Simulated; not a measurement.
What DFT gives for YbBiAu

```
CELL_PARAMETERS angstrom
0.10152 3.57307 3.31616
3.67023 0.03832 3.37936
3.65781 3.62385 0.05075
ATOMIC_POSITIONS crystal
Yb 0.28141 0.12743 0.34926
Bi 0.52847 0.49867 0.48779
Au 0.99570 0.96869 0.02698
```

Level: PBE, with U_eff = 7.22 eV on Yb f (all-electron-ortho-atomic projectors), no spin polarisation; 420 eV; 5×5×5 (shifted by 0.5, 0, 0.5 steps) mesh; fermi-dirac occupations (width 0.1 eV); the program, fixed geometry.

(1) Describe some of the short contacts.

(2) What does the stress say?

(3) Where is the largest force?

(4) Metal or insulator?

(5) Which element gives electrons and which takes them?

Origin: a strained cell with displaced atoms, so it need not be a known compound. Caveats: no spin polarisation, so a magnetic state may lie lower; the k mesh is coarse if the cell is a metal; atoms or cell far from equilibrium.

Answers

(1) Yb–Bi at 2.59 Å: least valence density 0.46 e/Å³ and ELF 0.21 there. Yb–Au at 2.76 Å: least valence density 0.30 e/Å³ and ELF 0.14 there. Au–Bi at 3.12 Å: least valence density 0.24 e/Å³ and ELF 0.33 there. Both are smooth PAW fields, read partly inside the augmentation spheres.

(2) The pressure is 7.6 GPa (compression positive), so with the atoms held at these fractions the cell would first expand; the forces are large, so a full relaxation may end otherwise. The principal stresses 0.7, 2.8, 19.3 GPa differ, so its shape would change too.

(3) The largest is on Yb1: 4.38 eV/Å, components (2.20, -2.98, 2.35). It makes 166° with the line to a nearest neighbour, Bi2 at 2.59 Å, pointing away from it.

(4) It is a metal, with about 1.8 states/eV a cell as the mean within 0.25 eV of the Fermi level, mostly Bi p (54 %) and Yb d (23 %).

(5) Bader charges in e: Yb +1.16, Bi -0.36, Au -0.79. In the mean Yb gives up most and Au takes most.

The run behind this (3 atoms in its input) took 56 s of wall time on 2 threads (processor not recorded). The program was a development build.
